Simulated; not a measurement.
Total density of states per atom from PBEsol (plane waves, PAW), in 0.25 eV bins, energy from the valence-band maximum:

```csv
E (eV),states/eV/atom
-7.85,0.64
-7.60,0.45
-7.35,0.17
-7.10,0.10
-6.85,0.07
-6.60,0.04
-6.35,0.02
-6.10,0.00
-5.85,0.00
-5.60,0.00
-5.35,0.00
-5.10,0.09
-4.85,0.20
-4.60,0.30
-4.35,0.36
-4.10,0.46
-3.85,0.51
-3.60,0.70
-3.35,0.87
-3.10,0.92
-2.85,0.92
-2.60,0.85
-2.35,0.90
-2.10,0.89
-1.85,0.92
-1.60,0.67
-1.35,0.53
-1.10,0.85
-0.85,0.70
-0.60,0.32
-0.35,0.06
-0.10,0.00
0.15,0.00
0.40,0.02
0.65,0.08
0.90,0.16
1.15,0.33
1.40,0.52
1.65,0.54
1.90,0.57
2.15,0.71
2.40,0.71
2.65,0.66
2.90,0.62
3.15,0.59
3.40,0.72
3.65,0.78
3.90,0.90
4.15,1.47
4.40,0.97
4.65,0.65
4.90,0.52
```

Task: Which compound is it?
(A) SrClF, P4/nmm (Sr on 2c, Cl on 2c, F on 2a)
(B) Pb2SeS, R-3m (Pb on 6c, Se on 3a, S on 3b)
(C) CdF2, fluorite
(D) Al2ZnSe4, I-4 (Al on 2d, Al on 2b, Zn on 2a, Se on 8g)

Result: B, Pb2SeS, R-3m (Pb on 6c, Se on 3a, S on 3b). Top 1 eV of the valence band: Se 4p 36 %, S 3p 33 %, Pb 6s 18 %, Pb 6p 10 %. Bottom 1 eV of the conduction band: Pb 6p 68 %, S 3s 8 %, Se 4s 7 %, Se 4p 6 %, S 3p 6 %. Projections are on Löwdin-orthogonalised atomic valence shells; empty p or d shells of many metals are not among them.

The workflow started from a Materials Project entry (that database holds measured and hypothetical structures alike); the Crystallography Open Database copy checked does not list it. Its standing as an ambient phase is unchecked. The PBEsol relaxation kept the symmetry of its start; whether a distortion lowers the energy is not shown. Spin–orbit coupling is left out wherever it is not named.

Potentials: the later of the program's two PAW sets.
